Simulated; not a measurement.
Ti:
```
CELL_PARAMETERS angstrom
      4.58056     0.00000     0.00000
     -2.29028     3.96688     0.00000
      0.00000     0.00000     2.83109
ATOMIC_POSITIONS crystal
  Ti 0.00000 0.00000 0.00000
  Ti 0.33333 0.66667 0.50000
  Ti 0.66667 0.33333 0.50000
```

Relaxed with PBE. Special points in fractions of this cell's reciprocal vectors: Γ (0.000, 0.000, 0.000); M (0.500, 0.000, 0.000); K (0.333, 0.333, 0.000); A (0.000, 0.000, 0.500); L (0.500, 0.000, 0.500); H (0.333, 0.333, 0.500).

List the band energies nearest the Fermi level at these points for PBE in a plane-wave PAW code.

In eV from the Fermi level; about four levels below and three above (degenerate sets whole), none deeper than 8.9 eV; points with the same levels are listed once.

```tsv
k	below	above
Γ	-0.71 -0.71 -0.61 -0.61 -0.02	0.68 1.29 1.29
M	-2.60 -0.40 -0.38 -0.35	0.06 0.54 1.05
K	-3.13 -3.13 -0.28 -0.28 -0.09	0.11 0.38 0.38
A	-2.07 -2.07 -1.73 -1.61 -1.61	1.06 1.06 1.25 1.25
L	-1.68 -1.16 -0.68 -0.63	0.37 0.82 0.93
H	-1.42 -1.42 -1.10 -1.10 -0.94	0.66 0.66 0.79 0.79
```

Space group P6/mmm. This is a known high-pressure phase of the composition, computed here at zero pressure and temperature. The cell was relaxed with PBE under the symmetry of its start; its stability against distortions is not shown here. The run is not spin-polarised.

Potentials: the later of the program's two PAW sets.
